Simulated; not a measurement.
Mo2Cl2N:
```xyz
5
Lattice="2.9850 0.0000 0.0000 -1.4925 2.5851 0.0000 0.0000 0.0000 39.0000" Properties=species:S:1:pos:R:3 pbc="T T F"
Cl     0.0000     1.7234    16.2994
Mo     1.4925     0.8617    18.1235
N      0.0000     0.0000    19.5000
Mo     0.0000     1.7234    20.8765
Cl     1.4925     0.8617    22.7006
```
Free-standing layer in the xy plane with vacuum along z and no interaction between images.

Relaxed with PBE.

Q: All from the unnamed program at the PBE level (PAW), unless another level is named. Give the highest zone-centre frequency.

A: 540 cm⁻¹.

Q: Give the dynamical stability at Γ.

A: unstable, down to 206i cm⁻¹.

Space group P-3m1 (M2XT2 MXene (fcc sites)-type). The layer was typed in or built on a layer type; whether it exists free-standing was not checked. The cell was relaxed with PBE under the symmetry of its start. The workflow began spin-polarised and lost its moments. As this level gives no gap, phonon frequencies hold no LO–TO term and depend on the k-mesh and smearing (Fermi–Dirac, 0.1 eV here).

Potentials: the later of the program's two PAW sets.
